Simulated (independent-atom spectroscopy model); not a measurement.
X-ray reflectivity of W / GaN

Calculated: specular X-ray reflectivity by Parratt recursion with Névot-Croce roughness and Henke factors; no beam divergence or background; θ is the grazing angle of incidence, not 2θ. Photon energy 17479.3 eV; layers from the top.

| layer | density (g/cm³) | thickness (nm) | roughness of its top (nm) |
| --- | --- | --- | --- |
| W | 19.26 | 9.82 | 0.3 |
| GaN | 6.15 | substrate | 0.4 |

(θ (°), log₁₀ R): (0.100, -0.03), (0.150, -0.06), (0.200, -0.10), (0.250, -0.24), (0.300, -0.83), (0.350, -1.68), (0.400, -1.42), (0.450, -1.97), (0.500, -2.79), (0.550, -2.24), (0.600, -2.36), (0.650, -3.10), (0.700, -3.25), (0.750, -2.87), (0.800, -3.07), (0.850, -3.80), (0.900, -3.75), (0.950, -3.44), (1.000, -3.64), (1.050, -4.31), (1.100, -4.25), (1.150, -3.98), (1.200, -4.16), (1.250, -4.73), (1.300, -4.74), (1.350, -4.49), (1.400, -4.64), (1.450, -5.13), (1.500, -5.21), (1.550, -5.00), (1.600, -5.12), (1.650, -5.53), (1.700, -5.66), (1.750, -5.50), (1.800, -5.60), (1.850, -5.94), (1.900, -6.11), (1.950, -6.01), (2.000, -6.09), (2.050, -6.37), (2.100, -6.57), (2.150, -6.52), (2.200, -6.59), (2.250, -6.83), (2.300, -7.03), (2.350, -7.04), (2.400, -7.11), (2.450, -7.31), (2.500, -7.51), (2.550, -7.56), (2.600, -7.64), (2.650, -7.82), (2.700, -8.01), (2.750, -8.10), (2.800, -8.19), (2.850, -8.35), (2.900, -8.53), (2.950, -8.65), (3.000, -8.76), (3.050, -8.91)

The reflectivity stays below one half from 0.3° on. Away from its ends the grid shows 10 minima deeper than 0.02 in log₁₀ R, and log₁₀ R is -8.9 at 3.05°.
